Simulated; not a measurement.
Relaxed-ion elastic tensor of P (simple cubic, Pm-3m) in GPa (Voigt order), DFT-PBE with PAW potentials; density 3.53 g/cm³, 14.57 Å³ per atom.

```
 267  36.4  36.4   0.0   0.0   0.0
36.4   267  36.4   0.0   0.0   0.0
36.4  36.4   267   0.0   0.0   0.0
 0.0   0.0   0.0  67.2   0.0   0.0
 0.0   0.0   0.0   0.0  67.2   0.0
 0.0   0.0   0.0   0.0   0.0  67.2
```

Problem. Is the crystal mechanically stable?

Solution. Yes: the smallest eigenvalue of C is 67.2 GPa.

Problem. Work out the Voigt, Reuss and Hill averages.

Solution. K_V = 113, K_R = 113, K_H = 113; G_V = 86.5, G_R = 80.7, G_H = 83.6 GPa.

Problem. Give Young's modulus, Poisson's ratio, Pugh's ratio and the universal anisotropy index.

Solution. E = 9KG/(3K + G) = 201 GPa; ν = 0.20; K/G = 1.36 (brittle by the Pugh limit of 1.75); A_U = 5G_V/G_R + K_V/K_R − 6 = 0.36.

Problem. Estimate the sound speeds and the Debye temperature.

Solution. v_l = √((K + 4G/3)/ρ) = 7980 m/s, v_t = √(G/ρ) = 4870 m/s, mean 5380 m/s; Θ = (h/k)(3n/4πV)^(1/3) v_m = 655 K.

Problem. Give the Zener ratio and Young's modulus along [100], [110] and [111].

Solution. A = 2C44/(C11 − C12) = 0.58; 1/E = S11 − 2(S11 − S12 − S44/2)Γ with Γ = 0, 1/4, 1/3 gives 259, 184, 168 GPa.

This is a known high-pressure phase of the composition, computed here at zero pressure and temperature. The PBE relaxation kept the symmetry of its start; whether a distortion lowers the energy is not shown. As this level gives no gap, shear constants depend on the k-mesh and smearing (Fermi–Dirac, 0.1 eV here). On the denser mesh and wider smearing of the elastic run this cell carries a stress of 0.6 GPa.

Potentials: the later of the program's two PAW sets.
